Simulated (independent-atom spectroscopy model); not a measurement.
Calculated by the mixture rule from the Elam, Ravel and Sieber tables (narrow beam). Densities come from database cells, mostly DFT-relaxed, and some compounds are hypothetical. Photon energy 140.5 keV.

Q: Which material comes closest to a target of 0.58 for μ/ρ (cm²/g)?
A. Ag₂F₅ (5.362 g/cm³)
B. BaNdMnCoO₅ (6.319 g/cm³)
C. Hf₂Fe₃Si (10.858 g/cm³)
D. MnVCo₄Si₂ (7.459 g/cm³)
E. SmH₃O₃ (5.241 g/cm³)
F. SbRhSe (8.215 g/cm³)

A: F. The values are MnVCo₄Si₂ 0.2027; Ag₂F₅ 0.4788; SbRhSe 0.5705; BaNdMnCoO₅ 0.6790; SmH₃O₃ 0.9398; Hf₂Fe₃Si 1.197.
